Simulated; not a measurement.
K₂Sn₂O₃ (I2_13), relaxed with PBEsol (plane waves, PAW): a = b = c = 8.312 Å, α = β = γ = 90.00°.

- gap (eV) = 1.07
- ΔH_f (eV/atom) = -1.45
- B₀ by P(V) fit (GPa) = 25.0
- electron conductivity mass (mₑ) = 0.60

The same phase is relaxed and computed with r²SCAN in the same code. What are the cell and these values now?

a = b = c = 8.361 Å, α = β = γ = 90.00°.

- gap (eV) = 1.50
- ΔH_f (eV/atom) = -1.57
- B₀ by P(V) fit (GPa) = 26.2
- electron conductivity mass (mₑ) = 0.67

Standing as an ambient phase not checked: K2Sn2O3, I2_13 (K on 8a, Sn on 8a, O on 12b). All cells were relaxed under the symmetry of their starts (and spin orders); stability against distortions was not tested throughout. Scalar-relativistic: spin–orbit coupling is off unless named, which matters more the heavier the elements.

Potentials: the later of the program's two PAW sets.

The program is a plane-wave DFT code.

Formation energies count from the lowest solids of the elements computed at the same level, not from gases.
